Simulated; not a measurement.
Input deck for the program, then the block of the output on the nuclei.

The cell is a COD entry, taken as it stands.

```yaml
crystal:
  lattice:
    - [5.732, 0.0, 0.0]
    - [0.0, 3.701, 0.0]
    - [0.0, 0.0, 6.088]
  atoms:
    - { symbol: Ge, position: [0.805, 0.75, 0.59] }
    - { symbol: Ge, position: [0.195, 0.25, 0.41] }
    - { symbol: Ge, position: [0.695, 0.25, 0.09] }
    - { symbol: Ge, position: [0.305, 0.75, 0.91] }
    - { symbol: Pt, position: [0.99, 0.75, 0.195] }
    - { symbol: Pt, position: [0.01, 0.25, 0.805] }
    - { symbol: Pt, position: [0.51, 0.25, 0.695] }
    - { symbol: Pt, position: [0.49, 0.75, 0.305] }
kpoints:
  mp_grid: { grid: [8, 12, 7] }
scf:
  occupations: { method: fermi_dirac, width: 0.02 }
hamiltonian:
  xc: pbe
  pseudopotentials: { kind: paw }
output:
  forces: true
  stress: true
  populations: true
  efg: { quadrupole_moments_barn: { Ge: -0.196 }, contact_densities: true }
```

```sh
dft run input.yaml --threads 1 --pin off --max-ram 3072MiB --backend cpu --events-out ev --progress --plain --runs-dir out
```

Of the output, the block on the nuclei alone is shown; the set-up, the SCF iterations, energies, forces and stress are cut. One atom of each set with nearly equal values is shown.

```
--- PAW observables at the nuclei: V_zz in 10²¹ V/m², potentials from the cell's mean, atoms counted from 1 ---
  atom   1  Ge V_zz =    +5.658115   η = 0.8328   by run symmetry: allowed   C_q = -26.8153 MHz
            electrostatic potential = -4332.586854 V   contact ρ = 210253.016550 e/Å³
  atom   5  Pt V_zz =    +4.132625   η = 0.6879   by run symmetry: allowed
            electrostatic potential = -16121.278249 V   contact ρ = 12084501.886081 e/Å³
```

The run took 49 s of wall time (49 s of CPU time) and 1.1 GiB at its peak, on 1 thread of Intel Xeon 6975P-C (Granite Rapids) (x86_64; 16 cores open to the job, memory cap 3.0 GiB, no GPU), a shared host with a load of 0.6 a core.

At this cell the PBE pressure is 8 GPa, so with PBE the cell would grow if it were relaxed. The largest force is 0.4 eV/Å, so the atoms aren't at the calculated equilibrium and relaxing them would move these values. The run finds no gap above 0.1 eV (a metal, or nearly one), so the gradients can move by 10 % or more with the k-mesh. Spin–orbit coupling is left out, which by the program's warning shifts gradients at and beside heavy atoms such as Pt by some per cent, and by up to a factor of two.
